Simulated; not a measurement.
## TiAg: what symmetry allows forces and stress to be

```xyz
2
Lattice="2.9272 0.1741 -0.1025 0.1741 2.9272 0.1025 -0.1440 0.1440 3.8725" Properties=species:S:1:pos:R:3 pbc="T T T"
Ti    1.3653    1.5093    1.9362
Ag    0.1133    0.1133    0.0000
```

All numbers below come from DFT PBEsol, scalar-relativistic, plane waves, PAW.

Plane waves to 420 eV, a k mesh through Γ of 12×12×10 on the computed 2-atom cell and Gaussian smearing (0.10 eV); no spin polarisation.

This distorted cell has space group C2, with 2 operations.

Problem. Without a calculation: in which directions can each atom feel a force?

Solution. A force must be left unchanged by every operation that keeps its atom in place, so it lies in the space that those operations leave fixed. Atoms that the group maps onto each other feel forces of one size.
```tsv
atom	site symmetry	operations at the site	equivalent to atom	allowed force (Cartesian)
Ti1	2	2	1	along (0.71, 0.71, 0.00)
Ag2	2	2	2	along (0.71, 0.71, 0.00)
```

That leaves 2 independent force components of 6, tied by 1 condition that the forces sum to zero, so 1 remains. A relaxation in this cell that keeps the symmetry moves the atoms in these directions alone.

Problem. And the stress tensor?

Solution. It must be invariant under the point group, which leaves 4 independent components: xx = yy. Further linear relations between components hold in this frame.

Problem. Do the computed values obey this?

Solution. Yes. Forces (eV/Å):
```
Ti1  0.566  0.566  0.000
Ag2 -0.566 -0.566  0.000
```

Stress (GPa, compression positive, xx yy zz yz xz xy): 1.11 1.11 9.27 -6.45 6.45 -3.92. The program imposes the same operations on density, forces and stress, so this confirms the analysis and is no independent test of the calculation.

The PBEsol single point behind this (2 atoms in its input) took 58 s (wall time) on one thread (processor not recorded). Launch command: `dft run input.yaml --threads 1 --pin off --max-ram 1331MiB --backend cpu --events-out ev --progress --plain --runs-dir out`. The program was a development build.
